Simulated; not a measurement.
KMgF3:
```xyz
5
Lattice="3.9913 0.0000 0.0000 0.0000 3.9913 0.0000 0.0000 0.0000 3.9913" Properties=species:S:1:pos:R:3 pbc="T T T"
K      1.9956     1.9956     1.9956
Mg     0.0000     0.0000     0.0000
F      1.9956     0.0000     0.0000
F      0.0000     1.9956     0.0000
F      0.0000     0.0000     1.9956
```

Tensor components refer to the Cartesian frame of this cell.

### Question
Give the high-frequency dielectric tensor and the Born effective charge tensors of the independent atoms from DFPT, the unnamed program at the PBEsol level (PAW).

### Answer

ε∞:
```
2.12  0.00  0.00
0.00  2.12  0.00
0.00  0.00  2.12
```
Z* of atom 1 (K), rows: field, columns: displacement, in e:
```
1.19  0.00  0.00
0.00  1.19  0.00
0.00  0.00  1.19
```
Z* of atom 2 (Mg), rows: field, columns: displacement, in e:
```
2.00  0.00  0.00
0.00  2.00  0.00
0.00  0.00  2.00
```
Z* of atom 3 (F), rows: field, columns: displacement, in e:
```
-1.28   0.00   0.00
 0.00  -0.96   0.00
 0.00   0.00  -0.96
```

Space group Pm-3m (cubic perovskite). Symmetry was held in the PBEsol relaxation; of distortions, only those at the zone centre were tested.

Potentials: the later of the program's two PAW sets.
